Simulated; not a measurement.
# Property card for SiC

SiC:
```yaml
crystal:
  lattice:
    - [3.07898, 0.00000, 0.00000]
    - [-1.53949, 2.66648, 0.00000]
    - [0.00000, 0.00000, 15.10675]
  atoms:
    - { symbol: Si, position: [0.33333, 0.66667, 0.83300] }
    - { symbol: Si, position: [0.66667, 0.33333, 0.33300] }
    - { symbol: Si, position: [0.66667, 0.33333, 0.66651] }
    - { symbol: Si, position: [0.33333, 0.66667, 0.16651] }
    - { symbol: Si, position: [0.00000, 0.00000, 0.49972] }
    - { symbol: Si, position: [0.00000, 0.00000, 0.99972] }
    - { symbol: C, position: [0.00000, 0.00000, 0.87437] }
    - { symbol: C, position: [0.00000, 0.00000, 0.37437] }
    - { symbol: C, position: [0.33333, 0.66667, 0.70800] }
    - { symbol: C, position: [0.66667, 0.33333, 0.20800] }
    - { symbol: C, position: [0.66667, 0.33333, 0.54151] }
    - { symbol: C, position: [0.33333, 0.66667, 0.04151] }
```

Space group P6_3mc (No. 186), 6H polytype; conventional cell a = 3.079 Å, b = 3.079 Å, c = 15.107 Å, α = 90.00°, β = 90.00°, γ = 120.00°.

Method: DFT-PBEsol with PAW potentials. The cell and atoms are relaxed at this level. Other levels are named where they apply.

Cell and energy:

* **Volume per atom**: 10.34 Å³
* **Density**: 3.22 g/cm³
* **Formation energy from the elements (no fitted shifts)**: -0.26 eV/atom

Electronic structure:

- Band gap = 1.91 eV (indirect)
- Valence-band maximum = at Γ
- Conduction-band minimum = on the L–M line, 55 % of the way from L (6 equivalent valleys)
- Smallest direct gap on the standard path = 3.03 eV
- Electron effective mass = 0.24, 0.74, 1.6 mₑ (principal values)
- Weight of the conduction-edge state by species (Voronoi cells) = Si 59 %, C 41 %
- Hole effective mass, band 1 of 2 at the edge = 3.9 along x, 1.6 along z (mₑ)
- Hole effective mass, band 2 of 2 at the edge = 0.31 along x, 1.6 along z (mₑ)
- Weight of the valence-edge state by species (Voronoi cells) = C 80 %, Si 20 %
- HSE06 gap on the PBEsol cell = 2.92 eV

Mechanics:

Bulk modulus (Birch–Murnaghan fit): 222 GPa
Pressure derivative B′: 3.9
Elastic constants (relaxed ions, GPa): C11 = 494, C12 = 115, C13 = 59.1, C33 = 546, C44 = 159
Mechanical stability: stable (all eigenvalues of C positive)
Hill bulk and shear moduli: 222 and 186 GPa
Young's modulus: 436 GPa
Poisson's ratio: 0.17
Debye temperature from the elastic constants: 1140 K
Piezoelectric stress constants (proper, relaxed ions, C/m²): e15 = e24 = 0.04, e31 = e32 = 0.07, e33 = -0.17

Dielectric response:

Electronic dielectric constant ε∞ (DFPT): 7.09 (xx = yy), 7.35 (zz)
Static dielectric constant ε0 (ions relaxed, cell fixed): 10.4 (xx = yy), 10.9 (zz)
Born charges (a third of the trace): Si +2.66 to +2.76, C -2.73 to -2.72 e
Largest static χ(2) component: 27 pm/V

Phonons:

* **Highest zone-centre frequency (without LO–TO term)**: 27.97 THz
* **Zone-centre stability**: no imaginary mode at Γ
* **Dynamical stability on the path**: stable (no imaginary branch)
* **Zero-point energy**: 109.4 meV/atom
* **Vibrational entropy at 300 K**: 8.7 J/(K·mol of atoms)

The first step of the workflow began from a Materials Project structure, measured or hypothetical. Its sites differ from those of the usual phase in this space group: another stacking or structure type. The cell was relaxed with PBEsol under the symmetry of its start. The references are the lowest solids computed at this level, not always the standard phases.

Potentials: the earlier of the program's two PAW sets. The files were generated under PBE; for other functionals the program regenerates the frozen cores, and for LDA and PBEsol the local potential too.
